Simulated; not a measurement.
Data:

Starting cell, BaTiO3 (tetragonal-perovskite type, space group P4mm):

```
BaTiO3
1.0
    3.98546     0.00000     0.00000
    0.00000     3.98546     0.00000
    0.00000     0.00000     4.20133
Ti Ba O
1 1 3
Direct
  0.50000   0.50000   0.45767
  0.00000   0.00000   0.94044
  0.50000   0.50000   0.88899
  0.50000   0.00000   0.40945
  0.00000   0.50000   0.40945
```

A phonon eigenvector at Γ is frozen into this cell: atom i moves by Q times the vector below, so Q is the largest atomic displacement, in Å. The cell is held. It is one choice among 2 degenerate patterns.

```
atom      x       y      z
----  -----  ------  -----
Ti1   0.000   0.662  0.000
Ba2   0.000   0.009  0.000
O3    0.000  -0.367  0.000
O4    0.000  -1.000  0.000
O5    0.000  -0.691  0.000
```

These are PBE (plane waves to 420 eV, PAW, scalar-relativistic) values and carry that method's errors. k mesh 8×8×8 (Γ-centred), fixed occupations. BaTiO3 is run without spin polarisation. BaTiO3 was relaxed with its symmetry unable to fall. ΔE is measured from the undisplaced structure.

The scan covers Q from -0.110 to 0.110 Å in 13 points.

Question: Is this a single well or a double well?

Answer: A double well: the undisplaced structure is a maximum between two minima.

Question: Which space group does the distorted structure have?

Answer: Pm (No. 6), lowered from P4mm.

Question: Is the energy the same for equal positive and negative displacements?

Answer: Even: the same for both signs.

Question: What is the energy change at Q = 0.110 Å?

Answer: 16.1 meV/cell.

Question: By a smooth curve through the points, how far does the most displaced atom move to reach the deepest minimum?

Answer: 0.055 Å from zero.

(A displaced cell: forces are minus the slopes of the energy, force constants its curvatures, and phonons follow from these.)
